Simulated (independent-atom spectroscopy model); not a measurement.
CdO₂: photoelectron survey

Material: CdO₂, density 6.076 g/cm³ (from a DFT-relaxed cell). Peak areas are calculated for a homogeneous solid (computed cross sections, dipole angular factors, TPP-2M paths, tabulated binding energies of the elements, no chemical shifts). The TPP-2M gap parameter is set to 0, which shortens the paths if the solid is an insulator. Listed are full shells bound by more than 14 eV, with kinetic energy above 150 eV and area above 1 % of the strongest (a doublet is listed only if both partners pass the cuts on binding and kinetic energy, and then whole if its stronger partner passes 1 %); Auger lines and the 2s levels of N, O and F are left out, and shallow levels are bands in real solids.

Conditions: photon energy 1486.7 eV, 60° between source and analyser.

Peaks as binding energy (eV) (assignment, relative intensity): 63.9 (Cd 4p, 24.2), 109.8 (Cd 4s, 7.4), 405.2 (Cd 3d5/2, 100.0), 411.9 (Cd 3d3/2, 68.8), 532.0 (O 1s, 47.1), 618.4 (Cd 3p3/2, 63.5), 652.6 (Cd 3p1/2, 30.5), 772.0 (Cd 3s, 20.5).

Task: How do the shares of the listed intensity compare with the atomic fractions?

Result: Cd: 87.0 % of the intensity, 33.3 % of the atoms; O: 13.0 % of the intensity, 66.7 % of the atoms. Subshell cross sections and mean free paths differ from peak to peak.
